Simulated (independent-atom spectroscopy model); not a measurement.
**Angle-resolved photoemission from 0.58 nm GaP on Si**

Calculated: angle-resolved photoelectron peak ratio of a uniform film on a substrate, with effective attenuation lengths from TPP-2M inelastic mean free paths (nominal band gaps) corrected for elastic scattering by the single-scattering albedo, Dirac-Hartree-Slater cross sections, magic-angle geometry in the dipole approximation. Angles are from the surface normal. Film GaP (3.71 g/cm³) on Si (2.33 g/cm³), photon energy 1486.7 eV, peaks Ga 2p3/2 (film) and Si 2s (substrate).

Attenuation lengths: 0.892 nm for the film peak in the film, 2.55 nm for the substrate peak in the film and 2.75 nm in the substrate.

The ratio is R = R∞·[1 − exp(−d/(L_f cos θ))]/exp(−d/(L_s cos θ)), with L_f and L_s the first two lengths and R∞ = 3.211 the ratio of the bulk signals, which holds the third.

```
emission angle (°)  film/substrate ratio
                 0                  1.93
                10                  1.95
                20                  2.04
                30                  2.20
                40                  2.47
                45                  2.66
                50                  2.91
                55                  3.24
```
